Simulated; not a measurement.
## Li₃SbS₄: vacancy migration on the Li sublattice

Theory: DFT PBE, scalar-relativistic, plane waves, PAW. Cutoff 420 eV, Γ-centred 4×4×4 k-points, Gaussian smearing of 0.05 eV. No spin polarisation.

The perfect supercell:

```xyz
16
Lattice="-2.8442 -2.8442 5.4983 -2.8442 -2.8442 -5.4983 5.6884 -5.6884 0.0000" Properties=species:S:1:pos:R:3 pbc="T T T"
Li    2.8442   -2.8442    0.0000
Li   -2.8442   -2.8442    0.0000
Li    0.0000   -2.8442    2.7491
Li    2.8442   -5.6884   -2.7491
Li    2.8442   -5.6884    2.7491
Li    0.0000   -2.8442   -2.7491
Sb    0.0000   -5.6884    0.0000
Sb    0.0000    0.0000    0.0000
S    -1.4807   -4.2078    4.1145
S     1.3635   -7.0520   -1.3838
S     1.4807   -7.1691    4.1145
S    -1.3635   -4.3249   -1.3838
S     1.3635   -4.3249    1.3838
S    -4.3249   -4.3249    1.3838
S    -1.3635   -7.0520    1.3838
S    -1.3635   -1.3635    1.3838
```

Atom 1 (Li) is removed, leaving a vacancy of charge -1 (uniform background), and atom 4 jumps 3.96 Å into it. The vacancy and the half-way point are each relaxed at fixed cell, keeping their symmetry. The supercell is small, and one in 6 of its Li atoms is missing.

(1) How high does the half-way point lie?

Answers

(1) Symmetry doesn't hold the atom half-way in this supercell: it slides off along the path as the atoms relax and falls back to its own site, so this start gives no barrier.

Cost: 2 runs of about 35 core-minutes in all, on Arm Neoverse V1 (shared hosts).